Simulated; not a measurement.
This cell of BaF2 is off equilibrium: its atoms are displaced from a relaxed structure of space group Pnma, which lowers the symmetry.

```xyz
12
Lattice="6.5182 0.0000 0.0000 0.0000 3.9317 0.0000 0.0000 0.0000 7.7607" Properties=species:S:1:pos:R:3 pbc="T T T"
Ba     1.5901     2.9487     0.9532
Ba     4.8508     0.9829     6.8830
Ba     1.6689     0.9829     4.8335
Ba     4.9264     2.9487     3.0027
F      0.0083     0.9829     2.3687
F      6.0957     2.9487     5.0150
F      3.2508     2.9487     6.2490
F      3.6815     0.9829     1.1347
F      3.9248     0.9829     4.3237
F      2.0798     2.9487     3.2678
F      5.8525     2.9487     0.4433
F      1.1793     0.9829     7.1481
```

Level of theory: LDA (plane waves to 420 eV, PAW, scalar-relativistic). k mesh 4×7×4 (Γ-centred), Fermi-Dirac smearing 0.05 eV. Stress and pressure are positive under compression. BaF2 was relaxed with its symmetry unable to fall. This structure of BaF2 comes from the Materials Project and wasn't matched to a measured cell, so whether it has been observed is unchecked; the measured ambient cells at hand have space group No. 225.

Problem. Predict the force on every atom, in eV/Å.

Solution. 
| atom | Fx | Fy | Fz |
|---|---|---|---|
| Ba1 | 1.068 | 0.000 | -0.666 |
| Ba2 | 0.893 | 0.000 | -1.137 |
| Ba3 | -1.068 | 0.000 | -0.666 |
| Ba4 | -0.893 | 0.000 | -1.137 |
| F5 | 0.457 | 0.000 | 0.277 |
| F6 | 0.843 | 0.000 | 1.070 |
| F7 | -0.457 | 0.000 | 0.277 |
| F8 | -0.843 | 0.000 | 1.070 |
| F9 | 1.209 | 0.000 | -0.171 |
| F10 | 0.413 | 0.000 | 0.628 |
| F11 | -1.209 | 0.000 | -0.171 |
| F12 | -0.413 | 0.000 | 0.628 |

Problem. Give the stress tensor in GPa and the pressure.

Solution. 
```
   3.92     0.00     0.00
   0.00     0.95     0.00
   0.00     0.00     4.70
```
The pressure, a third of the trace, is 3.19 GPa.

(For displaced atoms, the force is minus the slope of the energy, and its curvature is a force constant, which sets phonon frequencies.)
